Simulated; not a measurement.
ZnS:
```yaml
crystal:
  lattice:
    - [3.56492, 0.00000, 0.00000]
    - [-1.78246, 3.08731, 0.00000]
    - [0.00000, 0.00000, 5.81647]
  atoms:
    - { symbol: Zn, position: [0.00000, 0.00000, 0.00000] }
    - { symbol: Zn, position: [0.00000, 0.00000, 0.50000] }
    - { symbol: S, position: [0.33333, 0.66667, 0.25000] }
    - { symbol: S, position: [0.66667, 0.33333, 0.75000] }
```

Cartesian axes are those of the cell as given.

### Question
Give the high-frequency dielectric tensor and the Born effective charge tensors of the independent atoms from DFPT, PBEsol (plane waves, PAW).

### Answer

ε∞:
```
10.6  0.00  0.00
0.00  10.6  0.00
0.00  0.00  11.6
```
Z* of atom 1 (Zn), rows: field, columns: displacement, in e:
```
2.91  0.00  0.00
0.00  2.91  0.00
0.00  0.00  3.12
```
Z* of atom 3 (S), rows: field, columns: displacement, in e:
```
-2.91   0.00   0.00
 0.00  -2.91   0.00
 0.00   0.00  -3.12
```

Space group P6_3/mmc (NiAs type). The start of the workflow was typed in or built on a structure type; neither database checked (COD, Materials Project) lists it. It is not the phase usual at ambient conditions (space group No. 186, 216). The PBEsol relaxation kept the symmetry of its start; phonons on a q-mesh show weakly imaginary modes.

Potentials: the earlier of the program's two PAW sets. The files were generated under PBE; for other functionals the program regenerates the frozen cores, and for LDA and PBEsol the local potential too.
